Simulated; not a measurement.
Level of theory: DFT PBE, scalar-relativistic, plane waves, PAW. Cutoff 420 eV, Γ-centred meshes of about 0.25 Å⁻¹ or finer for metals and 0.3 Å⁻¹ for insulators (2π included), Gaussian smearing. Collinear spin where magnetic atoms keep a moment.

A search for Ni₂GeO relaxed 22 candidates briefly (structure types from databases with the species swapped, cells proposed by chemical analogy and random cells on Wyckoff sites, of up to 8 atoms) and refined the best few, then tested the leader with random kicks and opposed magnetic orders.

The zero of energy is the elements' standard structures at the same level (O₂ as a molecule); no fitted shifts are applied.

Problem. Which structure came out lowest?

Solution. Space group P1 (No. 1), triclinic, a = 3.000 Å, b = 5.759 Å, c = 5.865 Å, α = 101.4°, β = 100.6°, γ = 99.9°. Around Ni on its first site lie 2 O at 1.90–1.95 Å, 3 Ge at 2.39–2.49 Å and 1 Ni at 2.50 Å; Ni on its second site is surrounded by 1 O at 1.88 Å, 1 O at 2.07 Å, 4 Ge at 2.47–2.61 Å and 2 Ni at 2.50–2.59 Å; Ni on its third site is surrounded by 2 O at 1.94–1.98 Å and 3 Ge at 2.46–2.48 Å; Ge on its first site has 8 Ni at 2.45–2.58 Å; around O on its first site lie 4 Ni at 1.94–2.07 Å and 1 Ge at 2.71 Å; 3 more sites not described. It came from a cell built on the sites of a database cell of Mn2SbAs (P-6m2), after a further fall when its atoms were moved at random. Its phonons weren't computed.

```
Ni Ge O
1.0
     2.99950    0.00000    0.00000
    -0.99313    5.67260    0.00000
    -1.07607   -1.36553    5.60131
Ni Ge O
4 2 2
Cartesian
  0.2138 0.8018 1.4589
  -0.7397 0.2719 4.7062
  0.2631 4.0608 2.2429
  -0.8281 2.8217 5.1571
  1.7476 2.6685 0.8544
  0.6778 1.9595 3.4974
  -0.2706 -0.4954 2.8382
  0.9355 4.2281 5.3880
```

It is the lowest that this search found, not a proven ground state; larger cells weren't tried, and a mixture of other phases may lie lower. Spin polarisation was left out, though Ni can carry moments; a magnetic state may lie lower. No Hubbard U is applied to the 3d shell of Ni. The runs of the search kept here took about 160 CPU minutes on Intel(R) Xeon(R) 6975P-C (Granite Rapids), a shared host. Some types were kept out of the candidates beforehand, so the set may lack a known form.
